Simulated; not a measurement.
A starting guess for ZrO₂:

```yaml
crystal:
  lattice:
    - [1.54547, 0.89228, 4.68544]
    - [-1.54547, 0.89228, 4.68544]
    - [0.00000, -1.78456, 4.68544]
  atoms:
    - { symbol: Zr, position: [0.00000, 0.00000, 0.00000] }
    - { symbol: O, position: [0.25200, 0.25200, 0.25200] }
    - { symbol: O, position: [0.74800, 0.74800, 0.74800] }
```

Problem. What pressure and largest force component does PBE in a plane-wave PAW code find here?

Solution. 9.5 GPa and 1.86 eV/Å.

Problem. Cell and atoms are relaxed under the start's symmetry. What changes?

Solution. The volume grows by 9.5 % and the energy changes by -213 meV/atom; space group R-3m. Structure at the end of this first relaxation, on a coarse k-mesh:
```yaml
crystal:
  lattice:
    - [1.64597, 0.95030, 4.52245]
    - [-1.64597, 0.95030, 4.52245]
    - [0.00000, -1.90060, 4.52245]
  atoms:
    - { symbol: Zr, position: [0.00000, 0.00000, 0.00000] }
    - { symbol: O, position: [0.26318, 0.26318, 0.26318] }
    - { symbol: O, position: [0.73682, 0.73682, 0.73682] }
```

A made-up cell: these elements were put on the sites of a structure type; neither database checked (COD, Materials Project) lists it. It is not the phase usual at ambient conditions (space group No. 14). Symmetry was held in the PBE relaxation; its stability against distortions is not shown here. The run is not spin-polarised. A crystal of weakly bound layers computed without a dispersion correction: the cell and the soft elastic constants depend strongly on that.

Potentials: the later of the program's two PAW sets.
